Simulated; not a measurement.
A: Y₅Ge₃ (space group P6_3/mcm), a = 8.421 Å, b = 8.421 Å, c = 6.336 Å, α = 90.00°, β = 90.00°, γ = 120.00°
B: Mo₅SiB₂ (space group I4/mcm), a = 5.998 Å, b = 5.998 Å, c = 11.021 Å, α = 90.00°, β = 90.00°, γ = 90.00°
C: TiBe12 (space group I4/mmm), a = 7.2986 Å, b = 7.2986 Å, c = 4.1269 Å, α = 90.00°, β = 90.00°, γ = 90.00°
D: AlB$_{2}$ (space group P6/mmm), a = 2.9980 Å, b = 2.9980 Å, c = 3.2640 Å, α = 90.00°, β = 90.00°, γ = 120.00°

Scan: energy against volume (even scaling of the relaxed cell, symmetry kept). One method and one kind of scan serve all of them; meshes and ranges differ. All were relaxed with their symmetry unable to fall. Mo5SiB2 is run without spin polarisation. This structure of TiBe12 comes from the Materials Project and wasn't matched to a measured cell, so whether it has been observed is unchecked. This structure of Y5Ge3 comes from the Materials Project and wasn't matched to a measured cell, so whether it has been observed is unchecked. TiBe12 is run without spin polarisation. Y5Ge3 is run without spin polarisation.

Put the candidates in order of bulk modulus at fixed cell shape (fitted), lowest first, for PBEsol (plane waves to 420 eV, PAW, scalar-relativistic).

A (76.9 GPa), C (129 GPa), D (196 GPa), B (288 GPa)

(A scan under strain: stresses follow from slopes of the energy per volume, elastic moduli from its curvatures.)
